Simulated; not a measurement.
**Rb: stiffness from a series of strains**

```xyz
1
Lattice="-2.8060 2.8060 2.8060 2.8060 -2.8060 2.8060 2.8060 2.8060 -2.8060" Properties=species:S:1:pos:R:3 pbc="T T T"
Rb    0.0000    0.0000    0.0000
```

The cell is a measured one (Crystallography Open Database entry 9012874); the temperature and pressure of the measurement aren't taken into account, and nothing was relaxed.

Computed with DFT, PBEsol, all-electron LAPW, scalar-relativistic.

The runs use a Γ-centred 8×8×8 k mesh, Fermi–Dirac smearing of 0.05 eV, basis error target 1 meV/atom, no spin polarisation.

The strain is applied along the Cartesian axes of the cell as listed (γ is the engineering shear, twice εxy = εyz = εzx). Fractional coordinates are held (clamped ions).

σ is the change of stress from the unstrained cell, whose pressure is -0.06 GPa (positive in compression); in σ tension is positive, so slopes are stress–strain coefficients at that pressure. In a metal the k mesh adds noise.

Only quantities that a quadratic follows smoothly over the whole series are listed; rougher ones are left out.

```tsv
γ	σxy (GPa)
-0.0200	-0.02
-0.0100	-0.01
0.0000	0.00
0.0200	0.02
```

Question: Fit the series and read off the stiffness at zero strain.

Answer: Least-squares fits y = p0 + p1 x + p2 x² to the rows give σxy (GPa): p1 = 1, p2 = 1.6e-14. So C44 (clamped ions) = 1 GPa.

Question: One run, at γ = 0.0100, is withheld. Predict its row.

Answer: The fits give 0.01; the run gave 0.01.

Run times: 5 timed runs behind this took 2.4 to 2.9 s of wall time each (median 2.5 s), on one thread of Arm Neoverse V1 or Intel Xeon Platinum 8488C (Sapphire Rapids). Launch command: `dft run input.yaml --threads 1 --pin off --max-ram 3072MiB --backend cpu --events-out ev --progress --plain --runs-dir out`. The hosts were shared with other jobs. The program was a development build.
